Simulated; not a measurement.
One crystal and one scan (scan of one atom of the cell) at two levels, PBE (plane waves to 420 eV, PAW, scalar-relativistic) and PBEsol (plane waves to 420 eV, PAW, scalar-relativistic), each from its own relaxed cell and on its own mesh. The cell shown is that of PBE.

Relaxed YPd2Si2 (space group I4/mmm):

```yaml
crystal:
  lattice:
    - [-2.07704, 2.07704, 4.98975]
    - [2.07704, -2.07704, 4.98975]
    - [2.07704, 2.07704, -4.98975]
  atoms:
    - { symbol: Y, position: [0.00000, 0.00000, 0.00000] }
    - { symbol: Si, position: [0.61681, 0.61681, 0.00000] }
    - { symbol: Si, position: [0.38319, 0.38319, 0.00000] }
    - { symbol: Pd, position: [0.75000, 0.25000, 0.50000] }
    - { symbol: Pd, position: [0.25000, 0.75000, 0.50000] }
```

In each cell atom 3 (Si, nearest neighbour Si at 2.331 Å; its periodic images, 4.2 Å or more away, move with it) moves by s·(0.707, 0.707, 0.000) (along Cartesian [110]), the rest being held.

The energy includes the smearing's −TS. YPd2Si2 is run without spin polarisation. YPd2Si2 was relaxed with its symmetry unable to fall. With partly filled bands, energies and forces of such displacements shift with the k mesh and the smearing. Percentages come from the unrounded values. Both scans cover s from -0.230 to 0.230 Å.

```json
[
 {"quantity": "Lattice constant a (Å)", "PBE": "4.154", "PBEsol": "4.096", "PBE − PBEsol": "+0.058 (+1.4 %)"},
 {"quantity": "Lattice constant c (Å)", "PBE": "9.980", "PBEsol": "9.911", "PBE − PBEsol": "+0.069 (+0.7 %)"},
 {"quantity": "Relaxed volume (Å³/atom)", "PBE": "17.22", "PBEsol": "16.63", "PBE − PBEsol": "+0.59 (+3.6 %)"},
 {"quantity": "Energy at s = 0.230 Å (meV/cell)", "PBE": "197", "PBEsol": "219", "PBE − PBEsol": "-22 (-10 %)"},
 {"quantity": "Force along the line at s = -0.230 Å (eV/Å)", "PBE": "1.725", "PBEsol": "1.919", "PBE − PBEsol": "-0.194 (-10 %)"},
 {"quantity": "Force constant k = d²E/ds² at s = 0 (finite differences) (eV/Å²)", "PBE": "7.40", "PBEsol": "8.24", "PBE − PBEsol": "-0.84 (-10 %)"}
]
```

PBE gives the higher value for: lattice constant a; lattice constant c; relaxed volume. PBE gives the lower value for: energy at s = 0.230 Å; force along the line at s = -0.230 Å; force constant k = d²E/ds² at s = 0. Both give the same symmetry of the curve: even: the same for both signs. Neither level is exact: the differences show how much the result hangs on the functional.

ΔE (meV/cell), each from the undisplaced structure of its own level:

```tsv
s (Å)	PBE	PBEsol
-0.230	197	219
-0.184	126	140
-0.138	71	79
-0.092	31	35
-0.046	8	9
0.000	0	0
0.046	8	9
0.092	31	35
0.138	71	79
0.184	126	140
0.230	197	219
```

(For displaced atoms, the force is minus the slope of the energy, and its curvature is a force constant, which sets phonon frequencies.)
